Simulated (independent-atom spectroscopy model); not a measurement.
Calculated thin-foil intensities (RBEB ionisation, xraylib yields and rates) for an ideal detector. Only a fixed set of main lines is modelled (Kα, Kβ; from Sc Lℓ, Lη, Lα, Lβ1-4,6,15, Lγ1-3; from Gd Mα and Mβ, which are rough), and Siegbahn partners within 80 eV are merged at their weighted mean. Lines under 0.5 % are left out. Conditions: 80 keV beam, spectrum up to 20 keV.

**Question.** Every element of the compound shows at least one peak. Which elements are present, and in what ratio?

```
energy (keV)  relative intensity
       0.677               100.0
       0.678                 2.5
       0.693                0.66
       0.776                28.4
       0.791                 8.1
       0.866                 1.6
       1.254                25.8
       6.925                28.4
       7.649                 3.8
```

In this model the signal per atom, relative to the largest, is 0.704 for the peak at 0.677, 1.00 for the peak at 6.925, 0.908 for the peak at 1.254.

**Answer.** MgCoF₅. Assignments: 0.677 F Kα1,2, 0.678 Co Lℓ, 0.693 Co Lη, 0.776 Co Lα1,2, 0.791 Co Lβ1, 0.866 Co Lβ3,4, 1.254 Mg Kα1,2, 6.925 Co Kα1,2, 7.649 Co Kβ1,3. Intensity over signal per atom gives F 100.0/0.704 ≈ 140, Co 28.4/1.00 ≈ 28, Mg 25.8/0.908 ≈ 28, in the ratio 5 : 1 : 1.
